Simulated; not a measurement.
Relaxed-ion elastic tensor of GdCd (CsCl type, Pm-3m) in GPa (Voigt order), the unnamed program at the r²SCAN level (PAW); density 8.43 g/cm³, 26.55 Å³ per atom.

```
70.9  49.7  49.7   0.0   0.0   0.0
49.7  70.9  49.7   0.0   0.0   0.0
49.7  49.7  70.9   0.0   0.0   0.0
 0.0   0.0   0.0  41.6   0.0   0.0
 0.0   0.0   0.0   0.0  41.6   0.0
 0.0   0.0   0.0   0.0   0.0  41.6
```

Is the crystal mechanically stable?

Yes: the smallest eigenvalue of C is 21.2 GPa.

Work out the Voigt, Reuss and Hill averages.

K_V = 56.8, K_R = 56.8, K_H = 56.8; G_V = 29.2, G_R = 19.2, G_H = 24.2 GPa.

Give Young's modulus, Poisson's ratio, Pugh's ratio and the universal anisotropy index.

E = 9KG/(3K + G) = 63.5 GPa; ν = 0.31; K/G = 2.35 (ductile by the Pugh limit of 1.75); A_U = 5G_V/G_R + K_V/K_R − 6 = 2.61.

Estimate the sound speeds and the Debye temperature.

v_l = √((K + 4G/3)/ρ) = 3250 m/s, v_t = √(G/ρ) = 1690 m/s, mean 1890 m/s; Θ = (h/k)(3n/4πV)^(1/3) v_m = 189 K.

The first step of the workflow began from a Materials Project structure, measured or hypothetical; the Crystallography Open Database copy checked does not list it. Whether it is the stable phase at ambient conditions was not checked. The r²SCAN relaxation kept the symmetry of its start; whether a distortion lowers the energy is not shown. Magnetic state: ferromagnetic, chosen from 4 collinear starts compared on coarse meshes (ties went to the first, and starts can fall back to one state), not a proven ground state. The 4f shell is in the valence, and the state reached may lie above the lowest one. Other orbital occupations within this spin state were not tried. No Hubbard U is applied. As this level gives no gap, shear constants depend on the k-mesh and smearing (Fermi–Dirac, 0.1 eV here). Spin–orbit coupling is left out wherever it is not named.

Potentials: the later of the program's two PAW sets.
